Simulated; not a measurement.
The relaxed structure here is a generated cell of Ni: the first start was made by placing the elements on the sites of a structure type, and the end was not matched to a known phase here, so it may be hypothetical. Known forms of Ni include space group No. 225.

The end point of a relaxation of Ni. Space group Pm-3m (No. 221), simple cubic type. All values below come from r2SCAN (plane waves to 500 eV, PAW, scalar-relativistic).

```cif
data_Ni
_chemical_formula_sum 'Ni1'
_space_group_name_H-M_alt 'P 1'
_space_group_IT_number 1
_cell_length_a 2.30506
_cell_length_b 2.30506
_cell_length_c 2.30506
_cell_angle_alpha 90.000
_cell_angle_beta 90.000
_cell_angle_gamma 90.000
loop_
_space_group_symop_operation_xyz
  'x, y, z'
loop_
_atom_site_label
_atom_site_type_symbol
_atom_site_fract_x
_atom_site_fract_y
_atom_site_fract_z
_atom_site_occupancy
Ni1 Ni 0.00000 0.00000 0.00000 1
```

For Ni, the volume per atom comes out as 12.25 Å³, the band gap is no gap (metallic) and the density of states at the Fermi level comes out as about 1.8 states/eV/atom (0.05 eV Fermi–Dirac broadening, 20×20×20 k-mesh). The magnetic moment is net 0.84 μB/atom, ferromagnetic and the shortest distances is Ni–Ni 2.31 Å. The k-mesh comes out as 20×20×20.

Spin state reached: ferromagnetic (net 0.84 μB/atom), from parallel starting moments; other spin orders were not run from this start. r2SCAN tends to overstate moments in metals.

The run could not lower the symmetry of its start; a shaken copy of this end point relaxes with r2SCAN to Fm-3m (No. 225), 0.79 eV/atom lower.
